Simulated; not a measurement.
TePdSe: stable or not

It was relaxed at this level from a Materials Project cell.

Computed with DFT PBE, scalar-relativistic, plane waves, PAW. Settings of the last relaxation (3-atom cell): 420 eV, 12×12×10 k points, Gaussian smearing of 0.10 eV, no spin polarisation.

```cif
data_structure
_symmetry_space_group_name_H-M 'P3m1'
_symmetry_Int_Tables_number 156
_cell_length_a 3.9602
_cell_length_b 3.9602
_cell_length_c 5.0110
_cell_angle_alpha 90.000
_cell_angle_beta 90.000
_cell_angle_gamma 120.000
_cell_volume 68.06
loop_
_atom_site_label
_atom_site_type_symbol
_atom_site_symmetry_multiplicity
_atom_site_Wyckoff_symbol
_atom_site_fract_x
_atom_site_fract_y
_atom_site_fract_z
_atom_site_occupancy
Te1 Te 1 a 0.00000 0.00000 0.72907 1
Pd1 Pd 1 b 0.33333 0.66667 0.01005 1
Se1 Se 1 c 0.66667 0.33333 0.26089 1
```

Formation energies are uncorrected and refer to the elements' standard structures at the same level.

Task: These tests were run: energy against the elements; phonons on a 2×2×1 q mesh. What do they show?

Result:

| test | result |
| --- | --- |
| energy against the elements | −0.31 eV/atom |
| phonons on a 2×2×1 q mesh | no imaginary mode on the mesh, but the interpolation dips to 58i cm⁻¹ between its points |

It fails none of these tests outright. Competing phases weren't compared here. Undecided within the accuracy: phonons on a 2×2×1 q mesh.

These runs have no spin–orbit coupling, which can matter for Te. The reference forms of Se and Te are held partly by dispersion forces, which this level lacks. The run for the phonons used a 12×12×10 k mesh and Fermi–Dirac smearing of 0.15 eV.

Wall-clock times, where recorded: PBE single point (3 runs, 3 atoms), 4.3 to 21 s each; PBE cell relaxation (3 atoms), 2.8 min; PBE phonon run, 43 min. They ran on one thread of Arm Neoverse V1. Launch command: `dft run input.yaml --threads 1 --pin off --max-ram 2560MiB --backend cpu --events-out ev --progress --plain --runs-dir out`. Each time covers all that its run computed. The hosts were shared, so the times are rough. The program was a development build.
